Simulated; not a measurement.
Surface calculation: rocksalt TlBr (110), 2 layers

The slab is cut from the rocksalt crystal, which needn't be the stable phase, as relaxed on PAW files (38.81 Å³/atom), with 16 Å of vacuum and a dipole correction:

```xyz
4
Lattice="4.7883 0.0000 0.0000 0.0000 6.7716 0.0000 0.0000 0.0000 18.3941" Properties=species:S:1:pos:R:3 pbc="T T T"
Tl    1.1971    0.0000    8.0000
Br    1.1971    3.3858    8.0000
Tl    3.5912    3.3858   10.3941
Br    3.5912    0.0000   10.3941
```

All numbers are PBE results (scalar-relativistic) from the program, with a Γ-centred 6×4×1 k mesh, Fermi–Dirac smearing of 0.02 eV, no spin polarisation. Methods: LAPW: all electrons, basis error target 1 meV/atom; PAW: frozen-core files, cutoff 420 eV.

The bulk energy comes from a cell in the slab's orientation on a 6×4×6 mesh. The surface energy is (E(slab) − N·E(bulk))/2A at zero smearing, the mean of both faces; thin slabs carry quantum-size effects.

Spin–orbit coupling is left out, which matters for the heavy atoms. The cell is 1×1, so reconstructions are forbidden, and in slabs of four or five layers the relaxations can be far larger than at a real surface.

Question: As cut, the LAPW slab lies 0.535 eV above 4 atoms of bulk. What surface energy is that?

Answer: Over two faces of 32.42 Å² it is 8.2 meV/Å², and times 16.02 J/m² per eV/Å² that gives γ = 0.132 J/m².

```tsv
method	γ as cut (J/m²)	γ relaxed (J/m²)
LAPW	0.132	0.083
```

Question: How do the spacings between the planes relax?

Answer: From the bottom face up: d12 -17.0 % of 2.394 Å. The outer plane rumples by 0.274 Å.

Question: Where do the band edges lie?

Answer: On the k mesh: gap 3.48 eV, valence top 5.77 eV below the vacuum level.

Question: What changes if the vacuum is set to 7 Å?

Answer: LAPW then gives: gap 3.55 eV, valence top 5.79 eV below the vacuum level; PAW: gap 3.55 eV, valence top 5.74 eV below the vacuum level. The program warns that the vacuum is too thin.

Cost: 8 timed runs behind this (inputs of 4 atoms) took 4.1 s to 2 min of wall time each (median 33 s), on one thread of Intel Xeon Platinum 8488C (Sapphire Rapids). Launch command: `dft run input.yaml --threads 1 --pin off --max-ram 3584MiB --backend cpu --events-out ev --progress --plain --runs-dir out`. The hosts were shared, and the program was a development build.
